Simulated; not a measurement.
PbSe (rock salt, space group No. 225), a = b = c = 6.1705 Å, α = β = γ = 90.00°; the cell used has 2 atoms.

Relaxed with the unnamed program at the HSE06 level (PAW). Indices refer to the conventional cell of Fm-3m, a = 6.170 Å, b = 6.170 Å, c = 6.170 Å, α = 90.00°, β = 90.00°, γ = 90.00°.

Question: Simulate the powder diffraction pattern (Cu Kα, λ = 1.54184 Å; lines above 1 %) up to 2θ = 90°.

Answer: Simulated powder pattern, Cu Kα, λ = 1.54184 Å (kinematic, ideal powder, no thermal factors, no anomalous dispersion; the 30 strongest lines at most, above 1 %, up to 2θ = 90°):

| 2θ (°) | d (Å) | I/Imax (%) | hkl |
|---|---|---|---|
| 25.00 | 3.563 | 36 | (111) |
| 28.94 | 3.085 | 100 | (200) |
| 41.39 | 2.182 | 77 | (220) |
| 48.96 | 1.860 | 19 | (311) |
| 51.29 | 1.781 | 28 | (222) |
| 59.97 | 1.543 | 13 | (400) |
| 65.99 | 1.416 | 8.2 | (331) |
| 67.94 | 1.380 | 36 | (420) |
| 75.48 | 1.260 | 27 | (422) |
| 80.96 | 1.188 | 6.5 | (511)+(333) |
| 89.94 | 1.091 | 9.3 | (440) |

The HSE06 relaxation kept the symmetry of its start. In it the volume of the two-atom cell grew from 56.78 to 58.73 Å³. Scalar-relativistic: spin–orbit coupling is off unless named, which matters more the heavier the elements.

Potentials: the later of the program's two PAW sets.
